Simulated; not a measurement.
Li₃P:
Space group P6₃/mmc (No. 194); a = b = 4.228 Å, c = 7.557 Å, α = β = 90.00°, γ = 120.00°

| atom | site | symmetry | x | y | z |
|---|---|---|---|---|---|
| Li | 2b | -6m2 | 0.0000 | 0.0000 | 0.2500 |
| Li | 4f | 3m. | 0.6667 | 0.3333 | 0.0843 |
| P | 2c | -6m2 | 0.3333 | 0.6667 | 0.2500 |

Relaxed with r²SCAN.

Q: Tabulate the valence density and the electron localisation function along the shortest Li–P contact (2.44 Å), r²SCAN in a plane-wave PAW code.

A: 

| distance from Li (Å) | density (e/Å³) | ELF |
|---|---|---|
| 0.24 | 5.92 | 0.99 |
| 0.37 | 3.13 | 0.88 |
| 0.49 | 1.17 | 0.44 |
| 0.61 | 0.32 | 0.07 |
| 0.73 | 0.15 | 0.04 |
| 0.85 | 0.15 | 0.12 |
| 0.98 | 0.18 | 0.44 |
| 1.10 | 0.23 | 0.73 |
| 1.22 | 0.30 | 0.82 |
| 1.34 | 0.39 | 0.85 |
| 1.46 | 0.50 | 0.85 |
| 1.59 | 0.62 | 0.84 |
| 1.71 | 0.70 | 0.79 |
| 1.83 | 0.68 | 0.64 |
| 1.95 | 0.54 | 0.31 |
| 2.08 | 0.34 | 0.05 |
| 2.20 | 0.15 | 0.00 |

The density is the valence pseudo-density with augmentation charge, so density and ELF within about 1 Å of a nucleus are not all-electron values.

Space group P6_3/mmc. The first step of the workflow began from a Materials Project structure, measured or hypothetical; the Crystallography Open Database files this formula in space group No. 194, but the cells were not matched. Whether it is the stable phase at ambient conditions was not checked. The cell was relaxed with r²SCAN under the symmetry of its start; whether a distortion lowers the energy is not shown.

Potentials: the later of the program's two PAW sets.
